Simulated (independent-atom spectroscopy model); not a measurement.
X-ray reflectivity of MgF₂ / LiNbO₃ / Si

Calculated: specular X-ray reflectivity by Parratt recursion with Névot-Croce roughness and Henke factors; no beam divergence or background; θ is the grazing angle of incidence, not 2θ. Photon energy 10000 eV; layers from the top.

```tsv
layer	density (g/cm³)	thickness (nm)	roughness of its top (nm)
MgF₂	2.99	6.12	0.34
LiNbO₃	4.21	27.4	0.35
Si	2.33	substrate	0.9
```

(θ (°), log₁₀ R): (0.070, 0.00), (0.090, 0.00), (0.110, 0.00), (0.130, -0.01), (0.150, -0.01), (0.170, -0.01), (0.190, -0.02), (0.210, -0.04), (0.230, -0.17), (0.250, -1.35), (0.270, -1.16), (0.290, -1.37), (0.310, -2.91), (0.330, -2.14), (0.350, -1.96), (0.370, -2.49), (0.390, -3.59), (0.410, -2.41), (0.430, -2.25), (0.450, -2.52), (0.470, -3.10), (0.490, -2.79), (0.510, -2.47), (0.530, -2.47), (0.550, -2.73), (0.570, -3.08), (0.590, -2.95), (0.610, -2.75), (0.630, -2.76), (0.650, -2.99), (0.670, -3.33), (0.690, -3.35), (0.710, -3.18), (0.730, -3.18), (0.750, -3.39), (0.770, -3.79), (0.790, -3.95), (0.810, -3.75), (0.830, -3.72), (0.850, -3.95), (0.870, -4.44), (0.890, -4.49), (0.910, -4.16), (0.930, -4.09), (0.950, -4.27), (0.970, -4.51), (0.990, -4.36), (1.010, -4.13), (1.030, -4.07), (1.050, -4.15)

The reflectivity stays below one half from 0.25° on. Away from its ends the grid shows 9 minima deeper than 0.02 in log₁₀ R, and log₁₀ R is -4.2 at 1.05°.
